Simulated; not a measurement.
CdS:
```cif
data_Cd4S4
_chemical_formula_sum 'S4 Cd4'
_space_group_name_H-M_alt 'Fm-3m'
_space_group_IT_number 225
_space_group_name_Hall '-F 4 2 3'
_cell_length_a 5.49473
_cell_length_b 5.49473
_cell_length_c 5.49473
_cell_angle_alpha 90.000
_cell_angle_beta 90.000
_cell_angle_gamma 90.000
loop_
_atom_site_label
_atom_site_type_symbol
_atom_site_symmetry_multiplicity
_atom_site_Wyckoff_symbol
_atom_site_fract_x
_atom_site_fract_y
_atom_site_fract_z
_atom_site_occupancy
S1 S 4 a 0.00000 0.00000 0.00000 1
Cd1 Cd 4 b 0.50000 0.50000 0.50000 1
```
(The calculation used a cell of 2 atoms; values per cell refer to that cell.)

Relaxed with PBE.

Question: Which orbitals make up the states near the band edges in DFT-PBE with PAW potentials?

Answer: Top 1 eV of the valence band: S 3p 92 %. Bottom 1 eV of the conduction band: Cd 5s 76 %, S 3p 13 %, outside the projected shells 7 %. Projections are on Löwdin-orthogonalised atomic valence shells; empty p or d shells of many metals are not among them.

Question: Tabulate the density of states.

Answer: States/eV per cell of 2 atoms, in 0.25 eV bins, energy from the valence-band maximum.

| E (eV) | total | Cd 4d | S 3p | Cd 5s |
|---|---|---|---|---|
| -7.86 | 7.14 | 6.62 | 0.45 | 0.05 |
| -7.61 | 17.58 | 16.95 | 0.51 | 0.05 |
| -7.36 | 12.51 | 12.34 | 0.08 | 0.01 |
| -7.11 | 1.81 | 1.60 | 0.06 | 0.01 |
| -6.86 | 0.94 | 0.80 | 0.02 | 0.00 |
| -6.61 | 0.02 | 0.02 | 0.00 | 0.00 |
| -6.36 | 0.00 | 0.00 | 0.00 | 0.00 |
| -6.11 | 0.00 | 0.00 | 0.00 | 0.00 |
| -5.86 | 0.00 | 0.00 | 0.00 | 0.00 |
| -5.61 | 0.00 | 0.00 | 0.00 | 0.00 |
| -5.36 | 0.00 | 0.00 | 0.00 | 0.00 |
| -5.11 | 0.00 | 0.00 | 0.00 | 0.00 |
| -4.86 | 0.02 | 0.00 | 0.01 | 0.01 |
| -4.61 | 0.52 | 0.05 | 0.29 | 0.17 |
| -4.36 | 0.89 | 0.07 | 0.53 | 0.27 |
| -4.11 | 1.36 | 0.08 | 0.85 | 0.37 |
| -3.86 | 2.56 | 0.13 | 1.77 | 0.53 |
| -3.61 | 1.12 | 0.06 | 0.75 | 0.22 |
| -3.36 | 0.51 | 0.03 | 0.32 | 0.11 |
| -3.11 | 0.67 | 0.03 | 0.48 | 0.11 |
| -2.86 | 0.85 | 0.03 | 0.67 | 0.09 |
| -2.61 | 0.95 | 0.03 | 0.77 | 0.08 |
| -2.36 | 1.13 | 0.04 | 0.94 | 0.08 |
| -2.11 | 1.36 | 0.04 | 1.19 | 0.06 |
| -1.86 | 1.56 | 0.05 | 1.38 | 0.05 |
| -1.61 | 1.53 | 0.05 | 1.36 | 0.04 |
| -1.36 | 1.58 | 0.06 | 1.42 | 0.03 |
| -1.11 | 1.62 | 0.06 | 1.47 | 0.02 |
| -0.86 | 1.71 | 0.07 | 1.56 | 0.01 |
| -0.61 | 1.56 | 0.07 | 1.43 | 0.01 |
| -0.36 | 1.50 | 0.08 | 1.38 | 0.01 |
| -0.11 | 1.02 | 0.06 | 0.94 | 0.00 |
| 0.14 | 0.00 | 0.00 | 0.00 | 0.00 |
| 0.39 | 0.01 | 0.00 | 0.00 | 0.01 |
| 0.64 | 0.06 | 0.00 | 0.01 | 0.05 |
| 0.89 | 0.10 | 0.00 | 0.01 | 0.07 |
| 1.14 | 0.13 | 0.00 | 0.02 | 0.09 |
| 1.39 | 0.18 | 0.00 | 0.03 | 0.12 |
| 1.64 | 0.22 | 0.00 | 0.05 | 0.14 |
| 1.89 | 0.27 | 0.00 | 0.06 | 0.16 |
| 2.14 | 0.33 | 0.00 | 0.08 | 0.19 |
| 2.39 | 0.40 | 0.00 | 0.10 | 0.22 |
| 2.64 | 0.48 | 0.00 | 0.13 | 0.26 |
| 2.89 | 0.59 | 0.00 | 0.16 | 0.30 |
| 3.14 | 0.80 | 0.01 | 0.23 | 0.40 |
| 3.39 | 1.02 | 0.01 | 0.30 | 0.49 |
| 3.64 | 1.11 | 0.01 | 0.28 | 0.47 |
| 3.89 | 1.14 | 0.00 | 0.22 | 0.37 |
| 4.14 | 0.82 | 0.00 | 0.14 | 0.23 |
| 4.39 | 0.30 | 0.00 | 0.06 | 0.09 |
| 4.64 | 0.08 | 0.00 | 0.01 | 0.02 |
| 4.89 | 0.42 | 0.00 | 0.06 | 0.08 |
| 5.14 | 0.81 | 0.00 | 0.09 | 0.12 |

This is a known high-pressure phase of the composition, computed here at zero pressure and temperature. Symmetry was held in the PBE relaxation; whether a distortion lowers the energy is not shown. Spin–orbit coupling is left out wherever it is not named.

Potentials: the later of the program's two PAW sets.
